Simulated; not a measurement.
Input file for the program:

Input:
```yaml
crystal:
  lattice:
    - [0.0, 2.5898419328, 2.5898419328]
    - [2.5898419328, 0.0, 2.5898419328]
    - [2.5898419328, 2.5898419328, 0.0]
  atoms:
    - { symbol: Ca, position: [0.0, 0.0, 0.0] }
    - { symbol: O, position: [0.25, 0.25, 0.25] }
kpoints:
  mp_grid: { grid: [9, 9, 9] }
  band_path:
    path:
      - [[0.0, 0.0, 0.0], [0.5, 0.0, 0.5], [0.625, 0.25, 0.625]]  # Γ-X-U
      - [[0.375, 0.375, 0.75], [0.0, 0.0, 0.0], [0.5, 0.5, 0.5], [0.5, 0.25, 0.75], [0.5, 0.0, 0.5]]  # K-Γ-L-W-X
      - [VBM, CBM]
    npoints: 18
basis: { xc_grid: 2 }
hamiltonian:
  xc: pbesol
  pseudopotentials: { kind: paw }
scf:
  n_extra_bands: 8
  convergence: { dr2_threshold: 0.0000000001 }
  occupations: { method: fixed }
checkpoint: { write: static.run }
output:
  forces: true
  stress: true
  eigenvalues: true
  cutoff_correction: 700 eV
  dos:
    e_range: [-15.0, 12.0]
    de: 0.05
    nscf_kmesh: { grid: [14, 14, 14] }
    projected: { site_lists: { cell: [Ca, O] } }
```

Output (shortened):

```
Pseudopotential: Ca, paw, valence charge 10
Pseudopotential: O, paw, valence charge 6
Functional definition: PBEsol
Crystal: 2 atoms, lattice volume = 34.742 Å³
Basis set: ecut = 420 eV, 645 PW (Γ), exchange–correlation on 50×50×50 points (8 copies of the dense FFT grid, shifted against one another)
Bands: 16, of which v1, the nominal top of the filled ones, is band 8 counted from 1 (7 counted from 0)
Symmetry: 24 space group operations
Space group: F-43m (ITA 216), of the structure as read, at distance tolerance 3.3e-5 Å
k-points: 35 of 729 (time reversal used)
SCF iter   1: F=—  HF=-2357.667609 eV  |F-HF|=—  |Δ(HF+E_count)|=         —  Δρ=1.27e-2  dr2=5.14e-2  ethr=1.77e-3  ⟨swp⟩=4.9  Hψ=3006  notcnv=0  defer=104
preconditioner: auto → none
SCF iter   2: F=—  HF=-2357.664687 eV  |F-HF|=—  |Δ(HF+E_count)|=   2.92e-3  Δρ=1.15e-2  dr2=4.08e-2  ethr=3.21e-4  ⟨swp⟩=2.0  Hψ=1050  notcnv=0  defer=200
SCF iter   3: F=—  HF=-2357.655239 eV  |F-HF|=—  |Δ(HF+E_count)|=   9.45e-3  Δρ=9.37e-4  dr2=2.14e-4  ethr=2.55e-4  ⟨swp⟩=2.0  Hψ=673  notcnv=0  defer=205
SCF iter   4: F=—  HF=-2357.655303 eV  |F-HF|=—  |Δ(HF+E_count)|=   6.44e-5  Δρ=2.54e-4  dr2=6.91e-6  ethr=1.33e-6  ⟨swp⟩=2.0  Hψ=785  notcnv=0  defer=205
SCF iter   5: F=—  HF=-2357.655305 eV  |F-HF|=—  |Δ(HF+E_count)|=   2.39e-6  Δρ=5.17e-5  dr2=7.63e-7  ethr=4.32e-8  ⟨swp⟩=2.0  Hψ=637  notcnv=0  defer=68
SCF iter   6: F=—  HF=-2357.655305 eV  |F-HF|=—  |Δ(HF+E_count)|=   8.30e-8  Δρ=6.48e-6  dr2=1.15e-8  ethr=4.77e-9  ⟨swp⟩=2.3  Hψ=623  notcnv=0  defer=63
SCF iter   7: F=-2357.655305 eV  HF=-2357.655305 eV  |F-HF|=1.64e-11  |Δ(HF+E_count)|=   1.77e-8  Δρ=5.95e-7  dr2=5.34e-11  ethr=1.00e-12  ⟨swp⟩=9.3  Hψ=3847  notcnv=0
SCF 1 converged in 7 iterations: F = -2357.655305 eV  dr2 = 5.34e-11
NSCF: frozen V_eff on 16 k-points
NSCF: frozen V_eff on 16 k-points
NSCF: frozen V_eff on 16 k-points
NSCF: frozen V_eff on 4 k-points
NSCF: frozen V_eff on 2 k-points
NSCF: frozen V_eff on 5 k-points
NSCF: frozen V_eff on 5 k-points
NSCF: frozen V_eff on 5 k-points
NSCF: frozen V_eff on 5 k-points
NSCF: frozen V_eff on 129 k-points
NSCF: frozen V_eff on 104 k-points
SCF converged after 7 iterations
Free energy (F): -2357.655305 eV
Harris-Foulkes:  -2357.655305 eV  (|F-HF|=1.64e-11)
Internal energy: -2357.655305 eV  (E = F + TS)
E sigma→0 (E₀):  -2357.655305 eV
Estimated correction to a cutoff of 700 eV: -0.006395 eV
Fermi energy:    4.670150 eV
--- Per-component energies (eV) ---
  E_band       = -138.938090
  E_kinetic    = 455.164808
  E_local      = -1111.679650  (includes V_loc(G=0)·N_el)
  E_nonlocal   = 113.072882
  E_hartree    = 385.344275
  E_xc         = -210.154131
  E_vxc        = -265.763497  (∫ρ·V_xc dr)
  E_paw        = -989.066056  (= ΣΔE_a)
  E_vpaw       = -100.423596  (= ΣTr[D̂ρ^β])
  E_aug_tail   = 0.002370  (compensation charges beyond the density's cutoff)
  E_ewald      = -1000.493885
  E_core_change = 0.154082  (= ΣΔE_core)
  E_smearing   =  0.000000  (= −TS)
  E_closure    = 0.000000  (closes the sum)
  Σ components = -2357.655305   (vs F -2357.655305, Δ=0.00e0)
  [band-id]    e_kinetic+e_local+e_nonlocal+2·e_hartree+e_vxc+e_vpaw+e_augmentation_tail = -138.938133   (vs E_band -138.938090, Δ=-4.26e-5)
--- Forces (eV/Å), atoms counted from 1 ---
  atom   1  Ca     0.00000000     0.00000000     0.00000000
  atom   2  O      0.00000000     0.00000000     0.00000000
  max |Σ_I F_I| component: 1.67e-16 eV/Å
--- Stress (GPa, compression-positive) ---
       -0.003847       0.000000       0.000000
        0.000000      -0.003847       0.000000
        0.000000       0.000000      -0.003847
  P = ⅓ Tr σ = -0.0038 GPa (-0.038 kbar)
--- Band table (eV; the first three rows and the last of 35) ---
  k-point 0: bands = ["-32.1446", "-13.1647", "-13.1647", "-13.1647", "-10.0216", "4.0324", "4.0324", "4.0324", "7.9626", "12.7598", "12.7598", "14.4484", "14.4484", "14.4484", "21.3006", "21.3006"]
  k-point 1: bands = ["-32.1386", "-13.2759", "-13.1716", "-13.1716", "-9.9136", "3.8833", "4.0685", "4.0685", "8.4132", "12.6062", "12.6062", "14.2551", "14.5875", "14.5875", "19.8589", "21.4979"]
  k-point 2: bands = ["-32.1235", "-13.5273", "-13.1892", "-13.1892", "-9.6749", "3.6697", "4.1563", "4.1563", "9.4031", "12.4109", "12.4109", "13.8407", "14.7148", "14.7148", "18.0206", "21.9582"]
  k-point 34: bands = ["-32.0775", "-13.9446", "-13.4028", "-13.3117", "-9.0859", "3.7686", "4.1416", "4.6688", "9.6768", "11.1811", "13.2687", "14.1609", "14.7952", "16.8889", "18.2413", "18.5348"]
```

Cost: very roughly 13 core-seconds on shared cores.

The start of the workflow was typed in or built on a structure type; neither database checked (COD, Materials Project) lists it. It is not the phase usual at ambient conditions (space group No. 225). Symmetry was held in the PBEsol relaxation; phonons on a q-mesh show no instability.

Potentials: the later of the program's two PAW sets.

The program is a plane-wave DFT code.
